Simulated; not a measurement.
Li2O2 in space group P6_3/mmc (No. 194; Li on 2a, Li on 2c, O on 4f), plane-wave PAW PBEsol, all energies at zero smearing, with the estimated change up to a 700 eV cutoff added, with one set of potentials and settings (totals compare only within such a set). Cell of 8 atoms (4 Li, 4 O): -3056.776 eV.

```json
[
 {"element": "Li", "reference phase": "Fm-3m, 1 atoms in the cell", "E (eV/atom)": "-203.0014"},
 {"element": "O", "reference phase": "C2/m, 4 atoms in the cell, spin-polarised", "E (eV/atom)": "-558.3554"}
]
```

Formation energy per atom, worked out: (-3056.776 − 4×(-203.0014) − 4×(-558.3554))/8 = -1.419 eV/atom (-137 kJ per mol of atoms), at 0 K, without zero-point energy or fitted corrections.

The workflow started from a Materials Project entry (that database holds measured and hypothetical structures alike); the Crystallography Open Database files this formula in space group No. 194, but the cells were not matched. Whether it is the stable phase at ambient conditions was not checked. The cell was relaxed with PBEsol under the symmetry of its start; whether a distortion lowers the energy is not shown. The references are the lowest solids computed at this level, not always the standard phases (solids in place of the gases).

Potentials: the later of the program's two PAW sets.
